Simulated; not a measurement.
A distorted cell of SiO2 (space group C222_1):

```
SiO2
1.0
    2.45001    -4.40186     0.00000
    2.45001     4.40186     0.00000
    0.00000     0.00000     8.13735
Si O
4 8
Direct
  0.43158   0.75723   0.06209
  0.56842   0.24277   0.56209
  0.75723   0.43158   0.93791
  0.24277   0.56842   0.43791
  0.12663   0.56929   0.94860
  0.87337   0.43071   0.44860
  0.56929   0.12663   0.05140
  0.43071   0.87337   0.55140
  0.65582   0.34418   0.75000
  0.34418   0.65582   0.25000
  0.29606   0.29606   0.50000
  0.70394   0.70394   0.00000
```

Computed with LDA (plane waves to 420 eV, PAW, scalar-relativistic). k mesh 6×6×4 (Γ-centred), Fermi-Dirac smearing 0.05 eV. Stress and pressure are positive under compression. SiO2 was relaxed with its symmetry unable to fall. This is one of several known forms of SiO2; the measured ambient cells at hand have space group No. 92 or 136 or 152 or 180.

### Question
Predict the force on every atom, in eV/Å.

### Answer
```csv
atom,Fx,Fy,Fz
Si1,0.214,0.167,0.117
Si2,-0.214,-0.167,0.117
Si3,0.214,-0.167,-0.117
Si4,-0.214,0.167,-0.117
O5,0.012,-0.186,-0.029
O6,-0.012,0.186,-0.029
O7,0.012,0.186,0.029
O8,-0.012,-0.186,0.029
O9,0.000,0.175,0.000
O10,0.000,-0.175,0.000
O11,0.397,0.000,0.000
O12,-0.397,0.000,0.000
```

(A displaced cell: forces are minus the slopes of the energy, force constants its curvatures, and phonons follow from these.)
